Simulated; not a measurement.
Relaxed candidate structures of Co2Si:

A. P6/mmm (No. 191), hP3; a = 3.912 Å, b = 3.912 Å, c = 2.476 Å, α = 90.00°, β = 90.00°, γ = 120.00°; Si 1a (0.000, 0.000, 0.000); Co 2d (0.333, 0.667, 0.500); ferromagnetic

B. Pmmm (No. 47), oP3; a = 2.367 Å, b = 3.815 Å, c = 4.799 Å, α = β = γ = 90.00°; Co 2r (0.000, 0.500, 0.262); Si 1a (0.000, 0.000, 0.000); ferromagnetic

C. Pnma (No. 62), oP12, AFLOW prototype A2B_oP12_62_2c_c (C37, as in Co2Si); a = 4.8522 Å, b = 3.7041 Å, c = 6.9667 Å, α = β = γ = 90.00°; Co 4c (0.035, 0.250, 0.221); Co 4c (0.173, 0.250, 0.563); Si 4c (0.201, 0.250, 0.896); ferromagnetic

Question: Order them by energy per atom (lowest first) at the level r2SCAN (plane waves to 500 eV, PAW, scalar-relativistic).

Answer: C (reference, the lowest among the structures calculated here), A (+0.45 eV/atom), B (+1.02 eV/atom)

Each run could gain symmetry but not lose that of its start, so entries can be saddle points. C has the known structure type of Co2Si, relaxed again after its atoms were rattled; A (placed on the AlB2 type) and B (drawn at random) are hypothetical cells. Each structure is listed in the lowest spin state found for it. Static energies at zero pressure. Spin states reached: ferromagnetic; spin orders were not searched systematically. r2SCAN tends to overstate moments in metals.
